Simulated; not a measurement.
**Al started on a Ta site in cubic perovskite KTaO3, 40 atoms, charge 0**

The calculation used DFT, PBEsol, PAW, plane waves.

Command:

```sh
dft run in.yaml --threads 4 --pin off --max-ram 38950MiB --runs-dir r --events-out ev --progress --plain --backend cuda --devices 0, --max-vram 37GiB
```

The input less its lattice and atoms:

```yaml
crystal:
  symmetry: { detect: false }
kpoints:
  mp_grid: { grid: [1, 1, 1], shift: [0.25, 0.25, 0.25] }
hamiltonian:
  xc: pbesol
scf:
  occupations: { method: fermi_dirac, width: 0.01 }
relax:
  f_tol: 0.03
  max_steps: 80
  escape_saddle: false
  adjacent_minimum: "off"
output:
  forces: true
  eigenvalues: true
  populations: true
```

Start:

```xyz
40
Lattice="7.9709 0.0000 0.0000 0.0000 7.9709 0.0000 0.0000 0.0000 7.9709" Properties=species:S:1:pos:R:3 pbc="T T T"
K     7.9478    7.9471    7.9512
K     7.9570    0.0063    3.9567
K     7.9454    3.9891    7.9645
K     7.9497    4.0155    3.9845
K     3.9315    7.9625    0.0174
K     3.9929    7.9561    3.9914
K     3.9395    3.9721    0.0118
K     3.9752    3.9711    3.9978
Al    1.9552    1.9932    1.9790
Ta    1.9571    1.9759    5.9117
Ta    1.9738    5.9889    2.0089
Ta    1.9645    5.9890    5.9485
Ta    5.9657    2.0322    2.0130
Ta    5.9701    1.9513    6.0076
Ta    5.9642    5.9457    2.0087
Ta    5.9820    5.9920    5.9801
O     1.9941    1.9797    7.9544
O     1.9872    1.9950    3.9845
O     1.9912    6.0082    7.9620
O     1.9486    6.0109    4.0017
O     6.0008    2.0095    7.9363
O     5.9826    1.9855    4.0055
O     5.9943    5.9513    0.0341
O     5.9902    6.0012    3.9655
O     7.9607    1.9741    1.9786
O     0.0077    1.9921    5.9844
O     0.0109    5.9957    1.9855
O     0.0380    5.9645    5.9472
O     3.9766    2.0212    2.0051
O     3.9804    1.9954    5.9661
O     3.9649    5.9987    2.0066
O     3.9574    5.9565    5.9783
O     1.9903    0.0115    2.0363
O     1.9860    0.0167    5.9840
O     1.9696    3.9853    1.9707
O     2.0083    4.0107    5.9976
O     5.9768    7.9200    1.9690
O     5.9705    7.9658    5.9903
O     5.9880    3.9592    2.0049
O     5.9547    3.9812    5.9958
```

Steps:

| step | energy less the first (eV) | largest force component (eV/Å) |
| --- | --- | --- |
| start | 0.000 | 1.629 |
| 1 | -0.272 | 0.487 |
| 2 | -0.374 | 0.343 |
| 3 | -0.390 | 0.234 |
| 4 | -0.405 | 0.030 |
| 5 | -0.405 | 0.030 |

A structure on the way, about -0.39 eV from the start:

```xyz
40
Lattice="7.9709 0.0000 0.0000 0.0000 7.9709 0.0000 0.0000 0.0000 7.9709" Properties=species:S:1:pos:R:3 pbc="T T T"
K     0.0232    0.0345    0.0330
K     0.0043    0.0182    3.9632
K     0.0165    3.9658    0.0218
K     0.0046    3.9653    3.9605
K     3.9502    0.0285    0.0268
K     3.9521    0.0203    3.9568
K     3.9401    3.9552    0.0193
K     3.9432    3.9550    3.9542
Al    1.9699    1.9907    1.9868
Ta    1.9686    1.9788    5.9482
Ta    1.9775    5.9754    1.9857
Ta    1.9729    5.9688    5.9724
Ta    5.9652    2.0145    2.0099
Ta    5.9576    1.9827    5.9997
Ta    5.9615    5.9966    1.9910
Ta    5.9585    5.9694    5.9788
O     1.9898    1.9979    0.0110
O     1.9780    1.9926    3.9882
O     1.9901    5.9866    7.9686
O     1.9854    5.9763    3.9928
O     5.9747    1.9960    7.9606
O     5.9731    1.9817    3.9873
O     5.9707    5.9668    0.0016
O     5.9741    5.9796    3.9788
O     7.9684    1.9910    1.9964
O     7.9618    2.0005    5.9816
O     7.9614    5.9815    1.9932
O     7.9693    5.9805    5.9799
O     3.9826    1.9848    1.9896
O     3.9865    1.9951    5.9757
O     3.9822    5.9702    1.9945
O     3.9797    5.9827    5.9770
O     1.9903    0.0046    2.0024
O     1.9899    0.0008    5.9833
O     1.9762    3.9798    1.9878
O     1.9911    3.9944    5.9848
O     5.9710    7.9609    1.9820
O     5.9764    0.0006    5.9803
O     5.9698    3.9840    1.9908
O     5.9726    3.9860    5.9687
```

End:

```xyz
40
Lattice="7.9709 0.0000 0.0000 0.0000 7.9709 0.0000 0.0000 0.0000 7.9709" Properties=species:S:1:pos:R:3 pbc="T T T"
K     0.0240    0.0346    0.0347
K     0.0160    0.0251    3.9623
K     0.0164    3.9628    0.0254
K     0.0118    3.9565    3.9577
K     3.9543    0.0272    0.0261
K     3.9486    0.0212    3.9573
K     3.9486    3.9569    0.0199
K     3.9417    3.9495    3.9504
Al    1.9818    1.9927    1.9920
Ta    1.9845    1.9907    5.9775
Ta    1.9862    5.9749    1.9916
Ta    1.9761    5.9773    5.9774
Ta    5.9665    1.9916    1.9913
Ta    5.9713    1.9879    5.9774
Ta    5.9712    5.9773    1.9916
Ta    5.9615    5.9733    5.9771
O     1.9881    2.0008    0.0018
O     1.9767    1.9858    3.9826
O     1.9854    5.9822    7.9662
O     1.9829    5.9752    3.9903
O     5.9718    1.9944    7.9662
O     5.9641    1.9900    3.9904
O     5.9696    5.9774    0.0019
O     5.9688    5.9782    3.9842
O     7.9632    1.9995    1.9994
O     7.9573    1.9956    5.9821
O     7.9569    5.9818    1.9953
O     7.9640    5.9801    5.9800
O     3.9723    1.9873    1.9854
O     3.9815    1.9924    5.9763
O     3.9810    5.9765    1.9925
O     3.9753    5.9803    5.9794
O     1.9883    0.0032    1.9981
O     1.9858    7.9670    5.9818
O     1.9774    3.9835    1.9844
O     1.9842    3.9911    5.9738
O     5.9703    7.9665    1.9928
O     5.9714    0.0022    5.9806
O     5.9638    3.9905    1.9921
O     5.9701    3.9843    5.9776
```

The calculation finished and met its thresholds.

Time: 5.2 s of wall time on one NVIDIA H100 with 4 processor threads, on a host shared with other runs; peak host memory 1.3 GiB.

(1) How much energy did the relaxation gain, and which atom moved most?

The run had no spin, and a state with a moment may lie lower. The one k point has no symmetry partners, which can distort the end along one axis.

## Answers

(1) 0.40 eV in 5 steps, from a start with small random displacements (the gain also holds any tilting of the ideal host); atom 1 (K) moved 0.09 Å, the median atom 0.04 Å (drift of the whole cell removed).
